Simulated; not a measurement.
**Relaxation: Sb2Ru**

Input:

```yaml
crystal:
  lattice:
    - [5.929627, 0.0, 0.0]
    - [0.0, 6.754961, 0.0]
    - [0.0, 0.0, 3.242893]
  atoms:
    - { symbol: Ru, position: [0.0, 0.0, 0.0] }
    - { symbol: Ru, position: [0.5, 0.5, 0.5] }
    - { symbol: Sb, position: [0.17, 0.3666, 0.0] }
    - { symbol: Sb, position: [0.83, 0.6334, 0.0] }
    - { symbol: Sb, position: [0.67, 0.1334, 0.5] }
    - { symbol: Sb, position: [0.33, 0.8666, 0.5] }
  symmetry: { tolerance: 0.0003 }
kpoints:
  mp_grid: { grid: [5, 4, 9], shift: [0, 0, 0] }
magnetization:
  spin_polarized: false
scf:
  occupations: { method: fermi_dirac }
  lower_state_search: "off"
hamiltonian:
  pseudopotentials: { kind: paw }
  xc: pbesol
basis:
  ecutwfc: 420
  fft_grid_basis: typed
relax:
  max_steps: 40
  cell: { p_target: 20.0 }
output:
  forces: true
  stress: true
  eigenvalues: true
  bader: true
  populations: true
  elf: true
  write_potential: true
  volumetric_format: npy
  dos:
    e_range: [-12, 8]
    de: 0.05
    projected: { site_lists: { Ru: [Ru], Sb: [Sb] } }
  write_density: true
checkpoint:
  read: saved_state
```

Run with:

```bash
dft run input.yaml --threads 2 --pin off --max-ram 3584MiB --backend cpu --events-out ev --progress --plain --runs-dir out
```

Origin of the cell: a known structure type with other elements, at an estimated volume, so it need not be a known compound.

The smearing width isn't typed, so it takes its default of 0.1 eV.

The saved state is a converged single point of the same cell.

Steps («new basis» is an SCF on plane waves selected anew at the same cell):

```json
{"step": "1", "ΔH (meV/atom)": "0.0", "max force component (eV/Å)": "1.285", "P (GPa)": "-3.35", "volume (Å³)": "129.89", "SCF iterations": "6", "step was": "accepted"}
{"step": "2", "ΔH (meV/atom)": "-289.5", "max force component (eV/Å)": "0.183", "P (GPa)": "17.22", "volume (Å³)": "114.11", "SCF iterations": "6", "step was": "accepted"}
{"step": "3", "ΔH (meV/atom)": "-282.3", "max force component (eV/Å)": "0.221", "P (GPa)": "22.96", "volume (Å³)": "110.28", "SCF iterations": "6", "step was": "rejected"}
{"step": "4", "ΔH (meV/atom)": "-294.1", "max force component (eV/Å)": "0.141", "P (GPa)": "18.94", "volume (Å³)": "112.87", "SCF iterations": "9", "step was": "accepted"}
{"step": "5", "ΔH (meV/atom)": "-299.7", "max force component (eV/Å)": "0.010", "P (GPa)": "19.95", "volume (Å³)": "112.21", "SCF iterations": "6", "step was": "accepted"}
{"step": "6", "ΔH (meV/atom)": "-299.7", "max force component (eV/Å)": "0.003", "P (GPa)": "20.01", "volume (Å³)": "112.18", "SCF iterations": "6", "step was": "accepted"}
{"step": "7", "ΔH (meV/atom)": "-298.5", "max force component (eV/Å)": "0.004", "P (GPa)": "20.03", "volume (Å³)": "112.18", "SCF iterations": "6", "step was": "new basis"}
{"step": "8", "ΔH (meV/atom)": "-298.5", "max force component (eV/Å)": "0.000", "P (GPa)": "20.00", "volume (Å³)": "112.19", "SCF iterations": "7", "step was": "accepted"}
{"step": "9", "ΔH (meV/atom)": "-298.5", "max force component (eV/Å)": "0.000", "P (GPa)": "20.00", "volume (Å³)": "112.19", "SCF iterations": "7", "step was": "new basis"}
```

Step 1, with forces in eV/Å:

```xyz
6
Lattice="5.930 0.000 0.000 0.000 6.755 0.000 0.000 0.000 3.243" Properties=species:S:1:pos:R:3:forces:R:3 pbc="T T T" step=1
Ru    0.000    0.000    0.000    0.000    0.000    0.000
Ru    2.965    3.377    1.621    0.000    0.000    0.000
Sb    1.008    2.476    0.000    1.285   -1.046    0.000
Sb    4.922    4.279    0.000   -1.285    1.046    0.000
Sb    3.973    0.901    1.621    1.285    1.046    0.000
Sb    1.957    5.854    1.621   -1.285   -1.046    0.000
```

Step 2, with forces in eV/Å:

```xyz
6
Lattice="5.710 0.000 0.000 0.000 6.478 0.000 0.000 0.000 3.085" Properties=species:S:1:pos:R:3:forces:R:3 pbc="T T T" step=2
Ru    0.000    0.000    0.000    0.000    0.000    0.000
Ru    2.855    3.239    1.542    0.000    0.000    0.000
Sb    1.030    2.318    0.000   -0.183   -0.172    0.000
Sb    4.680    4.160    0.000    0.183    0.172    0.000
Sb    3.885    0.921    1.542   -0.183    0.172    0.000
Sb    1.825    5.558    1.542    0.183   -0.172    0.000
```

Step 4, with forces in eV/Å:

```xyz
6
Lattice="5.852 0.000 0.000 0.000 6.359 0.000 0.000 0.000 3.033" Properties=species:S:1:pos:R:3:forces:R:3 pbc="T T T" step=4
Ru    0.000    0.000    0.000    0.000    0.000    0.000
Ru    2.926    3.179    1.517    0.000    0.000    0.000
Sb    1.058    2.289    0.000   -0.072   -0.141    0.000
Sb    4.794    4.069    0.000    0.072    0.141    0.000
Sb    3.984    0.890    1.517   -0.072    0.141    0.000
Sb    1.868    5.469    1.517    0.072   -0.141    0.000
```

Step 9, with forces in eV/Å:

```xyz
6
Lattice="5.773 0.000 0.000 0.000 6.442 0.000 0.000 0.000 3.017" Properties=species:S:1:pos:R:3:forces:R:3 pbc="T T T" step=9
Ru    0.000    0.000    0.000    0.000    0.000    0.000
Ru    2.887    3.221    1.508    0.000    0.000    0.000
Sb    1.029    2.299    0.000    0.000    0.000    0.000
Sb    4.745    4.142    0.000    0.000    0.000    0.000
Sb    3.915    0.922    1.508    0.000    0.000    0.000
Sb    1.858    5.520    1.508    0.000    0.000    0.000
```

```yaml
Enthalpy_lowered_by: 298.5 meV/atom
Volume_change: -13.63 %
Final_pressure: 20.00 GPa
Relaxation_steps_listed: 9
Gap_on_the_mesh: 0.26 eV
```

Caveats: no spin-orbit coupling, though heavy elements are present; the relaxation held the start's symmetry, so the end may be a saddle point.

It ran for 120 s on 2 threads of Arm Neoverse V2, with other jobs on the host, peak memory 0.57 GiB, from a saved density.
